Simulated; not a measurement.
A: WSi2 (MoSi2 type, space group I4/mmm), a = b = 3.2292 Å, c = 7.8672 Å, α = β = γ = 90.00°
B: YRu$_{2}$Si$_{2}$ (space group I4/mmm), a = b = 4.178 Å, c = 9.594 Å, α = β = γ = 90.00°
C: Hf (hcp, Mg type), a = 3.204 Å, b = 3.204 Å, c = 5.069 Å, α = 90.00°, β = 90.00°, γ = 120.00°

Scan: energy over volume and axial ratio (atoms clamped). One method and one kind of scan serve all of them; meshes and ranges differ. All were relaxed with their symmetry unable to fall. Hf is run without spin polarisation. Spin-orbit coupling is left out. WSi2 is run without spin polarisation. YRu2Si2 is run without spin polarisation.

Problem. Order them by modulus against c/a change at fixed volume, (3/4V)·∂²E/∂(ln c/a)² (fitted) (highest first) at the level PBE (plane waves to 420 eV, PAW, scalar-relativistic).

Solution. A (203 GPa), B (75 GPa), C (62 GPa)

(A scan under strain: stresses follow from slopes of the energy per volume, elastic moduli from its curvatures.)
